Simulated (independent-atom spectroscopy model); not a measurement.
**Angle-resolved photoemission from 1.5 nm Nb on MgO**

Calculated: angle-resolved photoelectron peak ratio of a uniform film on a substrate, with effective attenuation lengths from TPP-2M inelastic mean free paths (nominal band gaps) corrected for elastic scattering by the single-scattering albedo, Dirac-Hartree-Slater cross sections, magic-angle geometry in the dipole approximation. Angles are from the surface normal. Film Nb (7.55 g/cm³) on MgO (3.58 g/cm³), photon energy 1486.7 eV, peaks Nb 3p3/2 (film) and Mg 1s (substrate).

Attenuation lengths: 1.68 nm for the film peak in the film, 0.466 nm for the substrate peak in the film and 0.545 nm in the substrate.

The ratio is R = R∞·[1 − exp(−d/(L_f cos θ))]/exp(−d/(L_s cos θ)), with L_f and L_s the first two lengths and R∞ = 1.375 the ratio of the bulk signals, which holds the third.

| emission angle (°) | film/substrate ratio |
| --- | --- |
| 0 | 20.3 |
| 10 | 21.5 |
| 20 | 25.9 |
| 30 | 36.4 |
| 40 | 63.2 |
| 45 | 93.5 |
| 50 | 154 |
| 55 | 297 |
